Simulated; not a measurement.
ZrRu:
```cif
data_RuZr
_chemical_formula_sum 'Ru1 Zr1'
_space_group_name_H-M_alt 'P 1'
_space_group_IT_number 1
_cell_length_a 3.78737
_cell_length_b 3.78737
_cell_length_c 3.78737
_cell_angle_alpha 60.000
_cell_angle_beta 60.000
_cell_angle_gamma 60.000
loop_
_space_group_symop_operation_xyz
  'x, y, z'
loop_
_atom_site_label
_atom_site_type_symbol
_atom_site_fract_x
_atom_site_fract_y
_atom_site_fract_z
_atom_site_occupancy
Ru1 Ru 0.00000 0.00000 0.00000 1
Zr1 Zr 0.50000 0.50000 0.50000 1
```

DFT-PBE with PAW potentials gives no gap without spin–orbit coupling.

Task: What happens when spin–orbit coupling is switched on?

Result: A gap of about 0.10 eV opens (the smaller of those on the k-mesh and on the standard path; no search for the edges was made).

Space group Fm-3m (rock salt). The start of the workflow was typed in or built on a structure type; neither database checked (COD, Materials Project) lists it. COD files the formula under space group No. 221. Its standing as an ambient phase is unchecked. The PBE relaxation kept the symmetry of its start; whether a distortion lowers the energy is not shown. The run is not spin-polarised.

Potentials: the later of the program's two PAW sets.
